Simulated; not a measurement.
Input and command of a calculation (plane waves; scalar-relativistic PAW potentials unless the input names others):

```yaml
crystal:
  lattice:
    - [3.017230987, 0.0, 0.0]
    - [-1.5086154935, 2.6129986839, 0.0]
    - [0.0, 0.0, 5.0504841867]
  atoms:
    - { symbol: Zn, position: [0.0, 0.0, 0.5] }
    - { symbol: In, position: [0.66666667, 0.33333333, 0.0] }
basis:
  ecutwfc: 420
kpoints:
  mp_grid: { grid: [18, 18, 8] }
hamiltonian:
  xc: r2scan
scf:
  occupations: { method: fermi_dirac, width: 0.05 }
output:
  forces: true
  eigenvalues: true
  stress: true
```

```bash
dft run input.yaml --threads 1 --pin off --max-ram 1331MiB --backend cpu --events-out ev --progress --plain --runs-dir out
```

Abridged log:
```
Warning: basis.ecutwfc = 420 eV is below the records' recommended 500 eV, and the density's cutoff is lower with it unless basis.ecutrho_ratio is high enough to keep the records' density cutoff: compare with a run at a higher cutoff
Basis set: ecut = 420 eV, 761 PW (Γ), exchange–correlation on 96×96×144 points (64 copies of the dense FFT grid, shifted against one another)
Bands: 17, of which v1, the nominal top of the filled ones, is band 13 counted from 1 (12 counted from 0)
Symmetry: 12 space group operations
k-points: 185 of 2592 (time reversal used)
SCF iter   1: F=—  HF=-8937.037454 eV  |F-HF|=—  |Δ(HF+E_count)|=         —  Δρ=1.59e-2  dr2=5.04e-2  dr2_τ=3.34e-3  ethr=1.77e-3  ⟨swp⟩=6.0  Hψ=16013  notcnv=0
SCF iter   2: F=—  HF=-8937.033502 eV  |F-HF|=—  |Δ(HF+E_count)|=   3.95e-3  Δρ=2.89e-3  dr2=3.17e-3  dr2_τ=2.63e-4  ethr=2.02e-4  ⟨swp⟩=2.0  Hψ=6743  notcnv=0  defer=49
SCF iter   3: F=—  HF=-8937.032030 eV  |F-HF|=—  |Δ(HF+E_count)|=   1.47e-3  Δρ=3.02e-3  dr2=2.28e-3  dr2_τ=1.49e-5  ethr=1.27e-5  ⟨swp⟩=2.1  Hψ=5184  notcnv=0  defer=49
SCF iter   4: F=—  HF=-8937.031740 eV  |F-HF|=—  |Δ(HF+E_count)|=   2.90e-4  Δρ=1.21e-3  dr2=5.17e-4  dr2_τ=2.04e-6  ethr=9.13e-6  ⟨swp⟩=1.7  Hψ=4073  notcnv=0  defer=49
SCF iter   5: F=—  HF=-8937.031712 eV  |F-HF|=—  |Δ(HF+E_count)|=   2.83e-5  Δρ=2.74e-4  dr2=6.95e-5  dr2_τ=2.12e-7  ethr=2.07e-6  ⟨swp⟩=2.8  Hψ=5472  notcnv=0  defer=49
SCF iter   6: F=—  HF=-8937.031721 eV  |F-HF|=—  |Δ(HF+E_count)|=   8.76e-6  Δρ=7.22e-5  dr2=3.56e-6  dr2_τ=1.52e-8  ethr=2.78e-7  ⟨swp⟩=2.2  Hψ=4127  notcnv=0  defer=49
SCF iter   7: F=—  HF=-8937.031723 eV  |F-HF|=—  |Δ(HF+E_count)|=   2.41e-6  Δρ=2.11e-5  dr2=2.01e-7  dr2_τ=1.12e-9  ethr=1.42e-8  ⟨swp⟩=2.2  Hψ=4663  notcnv=0  defer=49
SCF iter   8: F=-8937.031724 eV  HF=-8937.031724 eV  |F-HF|=3.72e-8  |Δ(HF+E_count)|=   2.81e-7  Δρ=6.89e-6  dr2=1.99e-8  dr2_τ=1.44e-10  ethr=4.00e-10  ⟨swp⟩=6.7  Hψ=14222  notcnv=0
SCF 1 converged in 8 iterations: F = -8937.031724 eV  dr2 = 1.99e-8
SCF converged after 8 iterations
Free energy (F): -8937.031724 eV
Harris-Foulkes:  -8937.031724 eV  (|F-HF|=3.72e-8)
Internal energy: -8937.026145 eV  (E = F + TS)
E sigma→0 (E₀):  -8937.028934 eV
Entropy (-TS):   -0.005579 eV (-2.789 meV/atom)
Fermi energy:    11.104149 eV
--- Forces (eV/Å), atoms counted from 1 ---
  atom   1  Zn     0.00000000     0.00000000     0.00000000
  atom   2  In     0.00000000     0.00000000     0.00000000
--- Stress (GPa, compression-positive) ---
        4.514417       0.000000       0.000000
        0.000000       4.514417       0.000000
        0.000000       0.000000      -0.073485
  P = ⅓ Tr σ = 2.9851 GPa (29.851 kbar)
```

Apart from outputs and empty bands, the input differs from a reference run on usual settings in hamiltonian.xc: "pbe" → "r2scan"; scf.occupations.method: "gaussian" → "fermi_dirac"; scf.occupations.width: 0.1 → 0.05. The reference, at the same geometry (not necessarily relaxed), gave pressure 5.89 GPa, largest force 0.000 eV/Å, no gap on the mesh. This run converged in 8 SCF iterations (reference: 7) with a total energy on another zero, pressure 2.99 GPa, largest force 0.000 eV/Å, no gap on the mesh. 

Time and hardware: of two timed runs behind this (inputs of 2 atoms), the shorter needed 21 s of wall time and the longer 40 s, on one thread (processor not recorded). Among them: PBE single point, 21 s. The program was a development build.
